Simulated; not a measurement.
**AcAs (NiAs-type structure): what the numbers say**

Method: PBE, scalar-relativistic; no spin polarisation; PAW, 600 eV, Γ-centred 10×10×6 mesh, 0.05 eV Gaussian smearing. The datasets are the program's generated set soft_2.

The start was a prototype's sites filled with these elements, not a measured cell.

The relaxed structure (symmetry read at 0.01 Å). The structure is hexagonal, space group P6_3/mmc (No. 194). Conventional cell: a = 4.476 Å, b = 4.476 Å, c = 7.871 Å, α = 90.00°, β = 90.00°, γ = 120.00°. Ac (site symmetry -3m) has 6 As at 3.25 Å as nearest neighbours. As (site symmetry -6m2) has 6 Ac at 3.25 Å as nearest neighbours. (Neighbours are counted to 15 % beyond the shortest distance.)

**Question.** Should it be a metal or an insulator?

**Answer.** Formal charges Ac³⁺, As³⁻ balance and leave closed shells on every ion, so a band insulator is expected, and the gap is 0.08 eV (close to the smearing width).

**Question.** How ionic is it?

**Answer.** Bader charges against formal ones: Ac +1.71 (+3), As −1.71 (−3). The cations give up 57 % of the formal charge; Bader charges stay under formal ones because the anions' density reaches into the cations' basins, the more so the higher the formal charge and the softer the anion.

**Question.** How stiff is it, in energy terms?

**Answer.** B0·V0 = 55.0 GPa × 34.13 Å³ = 11.72 eV/atom sets the scale: near the minimum ΔE ≈ ½ B0 V0 x², with x = V/V0 − 1, and a pressure of 0.6 GPa squeezes the volume by about 1 %. At the ends of the curve: x = −5.5 % predicts 17.7 meV/atom and the run gives 19.5; x = +10.0 % predicts 58.6 meV/atom and the run gives 49.8. The lopsidedness is anharmonic: atoms resist being pushed together more than being pulled apart.

All results together:

```
Volume                                                : 34.13 Å³/atom
Band gap                                              : 0.08 eV (close to the smearing width)
Smallest direct gap                                   : 0.08 eV
Bader charges                                         : Ac 1.71; As -1.71 e
f electrons (orthogonalised atomic orbitals)          : Ac 0.42
Formation energy from the elements (0 K, uncorrected) : -1.30 eV/atom
Bulk modulus (Birch–Murnaghan)                        : 55 GPa
Pressure derivative B0′                               : 4.1
```

Spin–orbit coupling, which matters for such heavy elements, is left out.

Wall time of the runs with 4 atoms in the input, where recorded: PBE fixed-volume relaxation (7 runs), 18 to 42 s each; PBE single point, 46 s. They ran on 2 threads of Intel Xeon 6975P-C (Granite Rapids). Launch command: `dft run input.yaml --threads 2 --pin off --max-ram 3072MiB --backend cpu --events-out ev --progress --plain --runs-dir out`. Each time covers all that its run computed. The hosts were shared, so the times are rough. The program was a development build.
